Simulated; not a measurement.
AlPd$_{3}$N:
```
CELL_PARAMETERS angstrom
      4.07680     0.00000     0.00000
      0.00000     4.07680     0.00000
      0.00000     0.00000     4.07680
ATOMIC_POSITIONS crystal
  Al 0.00000 0.00000 0.00000
  Pd 0.00000 0.50000 0.50000
  Pd 0.50000 0.00000 0.50000
  Pd 0.50000 0.50000 0.00000
  N  0.50000 0.50000 0.50000
```

Relaxed with PBEsol. Special points in fractions of this cell's reciprocal vectors: Γ (0.000, 0.000, 0.000); X (0.000, 0.500, 0.000); M (0.500, 0.500, 0.000); R (0.500, 0.500, 0.500).

List the band energies nearest the Fermi level at these points for plane-wave PAW PBEsol.

In eV from the Fermi level; about four levels below and three above (degenerate sets whole), none deeper than 8.9 eV; points with the same levels are listed once.

| k | below | above |
|---|---|---|
| Γ | -1.36 -1.32 -1.32 -1.32 | 1.00 1.23 1.23 1.23 |
| X | -2.26 -1.32 -1.22 -1.22 | 1.10 1.33 3.69 3.69 |
| M | -1.73 -0.65 -0.65 -0.40 | 2.11 3.64 3.64 |
| R | -2.27 -2.27 -2.27 -1.48 -1.48 -1.48 | 1.03 1.03 1.03 |

Space group Pm-3m (anti-perovskite). The start of the workflow was typed in or built on a structure type; neither database checked (COD, Materials Project) lists it. Its standing as an ambient phase is unchecked. The cell was relaxed with PBEsol under the symmetry of its start. At this level the phase is dynamically unstable (imaginary phonons). No spin polarisation was allowed. Spin–orbit coupling is left out wherever it is not named.

Potentials: the earlier of the program's two PAW sets. The files were generated under PBE; for other functionals the program regenerates the frozen cores, and for LDA and PBEsol the local potential too.
